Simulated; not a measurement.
# Bi₂W: settings compared

The input file (plane waves):

```yaml
crystal:
  lattice:
    - [-3.256927, 3.256927, 2.786067]
    - [3.256927, -3.256927, 2.786067]
    - [3.256927, 3.256927, -2.786067]
  atoms:
    - { symbol: W, position: [0.25, 0.25, 0.0] }
    - { symbol: W, position: [0.75, 0.75, 0.0] }
    - { symbol: Bi, position: [0.6529, 0.1529, 0.8058] }
    - { symbol: Bi, position: [0.1529, 0.3471, 0.5] }
    - { symbol: Bi, position: [0.3471, 0.8471, 0.1942] }
    - { symbol: Bi, position: [0.8471, 0.6529, 0.5] }
  symmetry: { tolerance: 0.0003 }
kpoints:
  mp_grid: { grid: [4, 4, 4], shift: [0, 0, 0] }
magnetization:
  spin_polarized: false
scf:
  occupations: { method: fermi_dirac }
hamiltonian:
  pseudopotentials: { kind: paw }
  xc: r2scan
basis:
  ecutwfc: 500
output:
  forces: true
  stress: true
  eigenvalues: true
  write_density: true
  write_potential: true
  elf: true
  volumetric_format: npy
relax:
  max_steps: 40
  cell: {}
```

The command:

```bash
dft run input.yaml --threads 1 --pin off --max-ram 2560MiB --backend cpu --events-out ev --progress --plain --runs-dir out
```

Origin of the cell: a known structure type with other elements, at an estimated volume, so it need not be a known compound.

The smearing width isn't typed, so it takes its default of 0.1 eV.

Output of this run (shortened):

```
Pseudopotentials: kind: paw
Pseudopotential: W, paw, valence charge 14, recommended cutoff 500 eV (meta_gga), W.paw
Pseudopotential: Bi, paw, valence charge 15, recommended cutoff 500 eV (meta_gga), Bi.paw
Functional definition: r2SCAN
  exchange = r2scan_x(k0 = k0, k1 = k1, a1 = a1)
  correlation = r2scan_c
Crystal: 6 atoms, lattice volume = 118.214 Å³
Basis set: ecut = 500 eV, 3023 PW (Γ), exchange–correlation on 160×160×160 points (64 copies of the dense FFT grid, shifted against one another)
Bands: 53, of which v1, the nominal top of the filled ones, is band 44 counted from 1 (43 counted from 0)
Symmetry: 16 space group operations
Space group: I4/mcm (ITA 140), of the structure as read, at distance tolerance 1.5e-3 Å
[… 7 lines left out …]
Initial density: superposition of atomic densities (neutral atoms: chi_scale 0, normalization atom), corrected by the library's trained network
Functional: x = r2scan, c = r2scan; τ floored in thin density (d = 2e-4 eV/Å³)
SCF iter   1: F=—  HF=-70432.372053 eV  Δρ=8.93e-3  dr2=1.19e-1  dr2_τ=1.29e-1
SCF iter   2: F=—  HF=-70432.539929 eV  Δρ=4.32e-3  dr2=1.47e-2  dr2_τ=2.12e-3  defer=1
SCF iter   3: F=—  HF=-70432.545252 eV  Δρ=1.56e-3  dr2=1.82e-3  dr2_τ=1.85e-4  defer=1
SCF iter   4: F=—  HF=-70432.546586 eV  Δρ=4.07e-4  dr2=2.12e-4  dr2_τ=9.37e-6  defer=1
SCF iter   5: F=—  HF=-70432.546707 eV  Δρ=1.10e-4  dr2=1.37e-5  dr2_τ=2.47e-7  defer=1
SCF iter   6: F=—  HF=-70432.546736 eV  Δρ=3.27e-5  dr2=1.65e-6  dr2_τ=7.01e-8  defer=1
SCF iter   7: F=-70432.546736 eV  HF=-70432.546736 eV  Δρ=7.40e-6  dr2=7.62e-8  dr2_τ=3.72e-9
relax step   1: F+E_penalty+E_count = -70432.546736 eV  Δ(F+E_penalty+E_count) = +0.000e0 eV  max|allowed force component| = 6.460e-1 eV/Å  Δτ_max = 0.0000 Å  P = +30.359 GPa  Ω = 118.214 Å³ […]
relax step   2: F+E_penalty+E_count = -70434.417711 eV  Δ(F+E_penalty+E_count) = -1.871e0 eV  max|allowed force component| = 2.332e-2 eV/Å  Δτ_max = 0.0468 Å  P = +5.866 GPa  Ω = 135.363 Å³ […]
relax step   3: F+E_penalty+E_count = -70434.617705 eV  Δ(F+E_penalty+E_count) = -2.000e-1 eV  max|allowed force component| = 1.413e-2 eV/Å  Δτ_max = 0.0012 Å  P = +1.739 GPa  Ω = 140.446 Å³ […]
relax step   4: F+E_penalty+E_count = -70434.690593 eV  Δ(F+E_penalty+E_count) = -7.289e-2 eV  max|allowed force component| = 2.761e-2 eV/Å  Δτ_max = 0.0039 Å  P = -0.391 GPa  Ω = 144.228 Å³ […]
relax step   5: F+E_penalty+E_count = -70434.692984 eV  Δ(F+E_penalty+E_count) = -2.391e-3 eV  max|allowed force component| = 4.111e-2 eV/Å  Δτ_max = 0.0086 Å  P = +0.146 GPa  Ω = 143.425 Å³ […]
relax step   6: F+E_penalty+E_count = -70434.693672 eV  Δ(F+E_penalty+E_count) = -6.881e-4 eV  max|allowed force component| = 2.074e-3 eV/Å  Δτ_max = 0.0047 Å  P = -0.025 GPa  Ω = 143.584 Å³ […]
relax step   7: F+E_penalty+E_count = -70434.706674 eV  Δ(F+E_penalty+E_count) = -1.300e-2 eV  max|allowed force component| = 2.258e-3 eV/Å  Δτ_max = 0.0000 Å  P = +0.007 GPa  Ω = 143.584 Å³  stress off target by 1.21e-2 GPa […]
SCF 7 converged in 8 iterations: F = -70434.706674 eV  dr2 = 1.10e-11
basis re-selected at this cell: Δ(F+E_penalty+E_count) = -1.300e-2 eV, ΔP = +0.033 GPa vs the last step (what re-selecting the basis moved, of the pressure what is left beyond the Pulay corre […]
SCF converged after 8 iterations
Free energy (F): -70434.706674 eV
Harris-Foulkes:  -70434.706674 eV  (|F-HF|=1.46e-11)
Internal energy: -70434.578336 eV  (E = F + TS)
E sigma→0 (E₀):  -70434.642505 eV
Entropy (-TS):   -0.128338 eV (-21.390 meV/atom)
Fermi energy:    15.625545 eV
--- Per-component energies (eV) ---
  E_band       = -527.405552
  E_kinetic    = 2108.979859
  E_local      = -6807.733605  (includes V_loc(G=0)·N_el)
  E_nonlocal   = 2254.652743
  E_hartree    = 2222.236210
  E_xc         = -1057.972573
  E_vxc        = -1141.398715  (∫ρ·V_xc dr)
  E_paw        = -59946.356980  (= ΣΔE_a)
  E_vpaw       = -1456.354463  (= ΣTr[D̂ρ^β])
  E_aug_tail   = -0.001203  (compensation charges beyond the density's cutoff)
  E_vtau       = 69.977442  (kinetic-family band-sum trace: ∫τ·v_τ [+ j·A + Jᵃ·Aᵃ] dr)
  E_ewald      = -9210.709078
  E_core_change = 2.326291  (= ΣΔE_core)
  E_smearing   = -0.128338  (= −TS)
  Σ components = -70434.706674   (vs F -70434.706674, Δ=0.00e0)
--- Forces (eV/Å), atoms counted from 1 ---
  atom   1  W     -0.000000    -0.000000     0.000000
  atom   2  W     -0.000000     0.000000     0.000000
  atom   3  Bi    -0.002258    -0.002258     0.000000
  atom   4  Bi     0.002258    -0.002258    -0.000000
  atom   5  Bi     0.002258     0.002258     0.000000
  atom   6  Bi    -0.002258     0.002258    -0.000000
  max |Σ_I F_I| component: 2.60e-17 eV/Å
--- Stress (GPa, compression-positive) ---
        0.012050      -0.000000      -0.000000
       -0.000000       0.012050      -0.000000
        0.000000      -0.000000      -0.002506
  P = ⅓ Tr σ = 0.0072 GPa (0.072 kbar)
--- Relaxed structure (6 steps of the walk, 6 accepted, 1 SCFs on fresh bases) ---
  F+E_penalty+E_count = -70434.706674 eV   max|allowed force component| = 2.258e-3 eV/Å   (the final SCF, on the basis selected at the relaxed cell)
  cell:  # Å, volume = 143.5835 Å³
    - [-3.575003, 3.575003, 2.808612]
    - [3.575003, -3.575003, 2.808612]
    - [3.575003, 3.575003, -2.808612]
  atoms:
    - { symbol: W, position: [0.250000, 0.250000, 3.772e-19] }
    - { symbol: W, position: [0.75, 0.75, 3.772e-19] }
    - { symbol: Bi, position: [0.657850, 0.157850, 0.815701] }
    - { symbol: Bi, position: [0.157850, 0.342150, 0.500000] }
    - { symbol: Bi, position: [0.342150, 0.842150, 0.184299] }
    - { symbol: Bi, position: [0.842150, 0.657850, 0.500000] }
```

The same input was run again with these changes:

1. `hamiltonian.hubbard` default → { sites: [{ species: W, l: d, u_eff: 5.0 }], double_counting: fll }; `relax.f_tol` default → 0.05; `relax.max_displacement` default → 0.1; `scf.occupations.method` fermi_dirac → tetrahedron
2. `scf.mixing.preconditioner` default → none
3. `crystal.lattice` scaled; `scf.max_iter` default → 80

```tsv
run	end	SCF iterations	volume (Å³/atom)	max force component (eV/Å)	moment (μB)	ΔE(σ→0) (meV/atom)
base	converged	47	23.93	0.002	–	0
1	converged	67	24.37	0.001	–	–
2	converged	50	23.93	0.002	–	0.00
3	converged	110	23.93	0.001	–	–
```

Energies are compared only where functional, datasets, charge and starting cell are the same.

Caveats of the base run: no moments, though an odd count or open d shells may carry them; no spin-orbit coupling, though heavy elements are present; the k mesh is coarse if the cell is a metal; the relaxation held the start's symmetry, so the end may be a saddle point.

Run 1: forces and stress under tetrahedra may miss the slope of the energy.

Time of the base run: 110 s on 1 thread of Arm Neoverse V1, with other jobs on the host, peak memory 0.85 GiB, from the program's own first density.
